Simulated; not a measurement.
Relaxed-ion elastic tensor of KNbO3 (cubic perovskite, space group No. 221) in GPa (Voigt order), PBE in a plane-wave PAW code; density 4.58 g/cm³, 13.06 Å³ per atom.

```
 380  73.6  73.6   0.0   0.0   0.0
73.6   380  73.6   0.0   0.0   0.0
73.6  73.6   380   0.0   0.0   0.0
 0.0   0.0   0.0  93.0   0.0   0.0
 0.0   0.0   0.0   0.0  93.0   0.0
 0.0   0.0   0.0   0.0   0.0  93.0
```

Question: Is the crystal mechanically stable?

Answer: Yes: the smallest eigenvalue of C is 93.0 GPa.

Question: Work out the Voigt, Reuss and Hill averages.

Answer: K_V = 176, K_R = 176, K_H = 176; G_V = 117, G_R = 110, G_H = 114 GPa.

Question: Give Young's modulus, Poisson's ratio, Pugh's ratio and the universal anisotropy index.

Answer: E = 9KG/(3K + G) = 281 GPa; ν = 0.23; K/G = 1.55 (brittle by the Pugh limit of 1.75); A_U = 5G_V/G_R + K_V/K_R − 6 = 0.31.

Question: Estimate the sound speeds and the Debye temperature.

Answer: v_l = √((K + 4G/3)/ρ) = 8460 m/s, v_t = √(G/ρ) = 4980 m/s, mean 5520 m/s; Θ = (h/k)(3n/4πV)^(1/3) v_m = 698 K.

Question: Give the Zener ratio and Young's modulus along [100], [110] and [111].

Answer: A = 2C44/(C11 − C12) = 0.61; 1/E = S11 − 2(S11 − S12 − S44/2)Γ with Γ = 0, 1/4, 1/3 gives 356, 259, 237 GPa.

Space group Pm-3m (cubic perovskite). This is a known high-temperature phase of the composition, computed here at zero pressure and temperature. Symmetry was held in the PBE relaxation. At this level the phase is dynamically unstable (imaginary phonons). The run is not spin-polarised.

Potentials: the later of the program's two PAW sets.
